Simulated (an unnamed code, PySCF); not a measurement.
F3Ga (SMILES [F][Ga]([F])[F]): properties at several levels of theory

| quantity | value | level | conditions |
|---|---|---|---|
| dipole moment | 0.00 D | CAM-B3LYP/def2-TZVPD, PySCF | [1] |
| dipole moment | 0.00 D | PBE/def2-TZVPD, PySCF | [1] |
| dipole moment | 0.00 D | r2SCAN/def2-TZVPD, PySCF | [2] |
| highest occupied level | -13.46 eV | CAM-B3LYP/def2-TZVPD, PySCF | [1] |
| highest occupied level | -9.75 eV | PBE/def2-TZVPD, PySCF | [1] |
| highest occupied level | -10.22 eV | r2SCAN/def2-TZVPD, PySCF | [2] |
| mean static polarisability | 24.5 bohr³ | CAM-B3LYP/def2-TZVPD, PySCF | [1] |
| mean static polarisability | 27.2 bohr³ | PBE/def2-TZVPD, PySCF | [1] |
| mean static polarisability | 25.6 bohr³ | r2SCAN/def2-TZVPD, PySCF | [2] |
| orbital gap | 11.74 eV | CAM-B3LYP/def2-TZVPD, PySCF | [1] |
| orbital gap | 6.22 eV | PBE/def2-TZVPD, PySCF | [1] |
| orbital gap | 7.00 eV | r2SCAN/def2-TZVPD, PySCF | [2] |
| atomisation energy | 351.5 kcal/mol | CCSD(T)/CBS(cc-pVQZ,cc-pV5Z) + [CCSDT(Q) - CCSD(T)]/cc-pVDZ, the unnamed code | [3] |
| atomisation energy De | 1465.4 kJ/mol | RI-MP2/CBS(aug-cc-pVTZ,aug-cc-pVQZ)+[CCSD(T)-MP2]/aug-cc-pVTZ, the unnamed code | [4] |

[1] gas phase, geometry PBE0-D3(BJ)/def2-SVP. [2] gas phase, geometry B3LYP-D3(BJ)/def2-SVP. [3] electronic, to ground-state atoms. No spin-orbit coupling. [4] geometry B3LYP-D3(BJ)/def2-TZVP (unnamed code). Frozen core, no spin-orbit coupling.

Each value carries the errors of the level beside it; levels differ from row to row.
